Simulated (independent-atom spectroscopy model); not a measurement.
## Ion backscattering of Li₃Ag₂Ge₃

Material: Li₃Ag₂Ge₃, density 6.382 g/cm³ (from a cell in the Crystallography Open Database). Simulated ion backscattering from a thin film (Rutherford cross sections with L'Ecuyer screening, mean atomic weights, no energy loss or resonances); ideal resolution, and atoms about as light as the ion give no peak.

Input settings:

```yaml
task: "rbs"
elements: ["Li", "Ag", "Ge"]
counts: [3, 2, 3]
density: 6.382   # g/cm^3
ion: "He"
ion_energy: 2.0   # MeV
scattering_angle: 150   # deg
```

Conditions: 2 MeV ⁴He ions, scattering angle 150°.

```csv
energy (keV),assignment,relative intensity,kinematic factor,cross section (b/sr)
169,Li,0.30,0.0844,0.00652
1628,Ge,69.6,0.8139,1.51
1741,Ag,100.0,0.8706,3.25
```

Question: How do the shares of the listed intensity compare with the atomic fractions?

Answer: Ag: 58.9 % of the intensity, 25.0 % of the atoms; Ge: 41.0 % of the intensity, 37.5 % of the atoms; Li: 0.2 % of the intensity, 37.5 % of the atoms. The Rutherford cross section grows roughly as Z².
